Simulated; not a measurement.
BaZrO3:
```
CELL_PARAMETERS angstrom
      4.14737     0.00000     0.00000
      0.00000     4.14737     0.00000
      0.00000     0.00000     4.14737
ATOMIC_POSITIONS crystal
  Ba 0.00000 0.00000 0.00000
  Zr 0.50000 0.50000 0.50000
  O  0.50000 0.00000 0.50000
  O  0.00000 0.50000 0.50000
  O  0.50000 0.50000 0.00000
```

Tensor components refer to the Cartesian frame of this cell.

Give the high-frequency dielectric tensor and the Born effective charge tensors of the independent atoms from DFPT, DFT-LDA with PAW potentials.


ε∞:
```
4.91  0.00  0.00
0.00  4.91  0.00
0.00  0.00  4.91
```
Z* of atom 1 (Ba), rows: field, columns: displacement, in e:
```
2.75  0.00  0.00
0.00  2.75  0.00
0.00  0.00  2.75
```
Z* of atom 2 (Zr), rows: field, columns: displacement, in e:
```
6.10  0.00  0.00
0.00  6.10  0.00
0.00  0.00  6.10
```
Z* of atom 3 (O), rows: field, columns: displacement, in e:
```
-2.03   0.00   0.00
 0.00  -4.78   0.00
 0.00   0.00  -2.03
```

Born charges measure polarisation by displacement and can exceed the nominal ionic charges by far.

Space group Pm-3m (cubic perovskite). The LDA relaxation kept the symmetry of its start. At this level the phase is dynamically unstable (imaginary phonons). No spin polarisation was allowed. Scalar-relativistic: spin–orbit coupling is off unless named, which matters more the heavier the elements.

Potentials: the later of the program's two PAW sets.
